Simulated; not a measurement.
VO2 (rutile, space group No. 136) at seven volumes, DFT-PBEsol with PAW potentials, shape and atoms relaxed at each. One row is withheld.

```json
[
 {"V (Å³/atom)": "8.752", "P (GPa)": "28.89"},
 {"V (Å³/atom)": "9.041", "P (GPa)": "17.61"},
 {"V (Å³/atom)": "9.329", "P (GPa)": "8.14"},
 {"V (Å³/atom)": "9.618", "P (GPa)": "0.00"},
 {"V (Å³/atom)": "9.906", "P (GPa)": "-6.84"},
 {"V (Å³/atom)": "10.195", "P (GPa)": "-12.47"},
 {"V (Å³/atom)": "10.483", "P (GPa)": "?"}
]
```

### Question
Fit the shown pressures and predict the withheld one.

### Answer
Third-order Birch–Murnaghan: P = (3/2)B₀(x^(7/2) − x^(5/2))[1 + (3/4)(B′ − 4)(x − 1)] with x = (V₀/V)^(2/3). Least squares on the six rows gives V₀ = 9.619 Å³/atom, B₀ = 246.1 GPa, B′ = 4.60. At V = 10.483, x = 0.9443 and P = -17.38 GPa. The run itself gave -16.89 GPa.

Space group P4_2/mnm (rutile). This is a known high-temperature phase of the composition, computed here at zero temperature. The cell was relaxed with PBEsol under the symmetry of its start; whether a distortion lowers the energy is not shown. Magnetic state: ferromagnetic, chosen from 5 collinear starts compared on coarse meshes (ties went to the first, and starts can fall back to one state), not a proven ground state. No Hubbard U is applied.

Potentials: the earlier of the program's two PAW sets. The files were generated under PBE; for other functionals the program regenerates the frozen cores, and for LDA and PBEsol the local potential too.
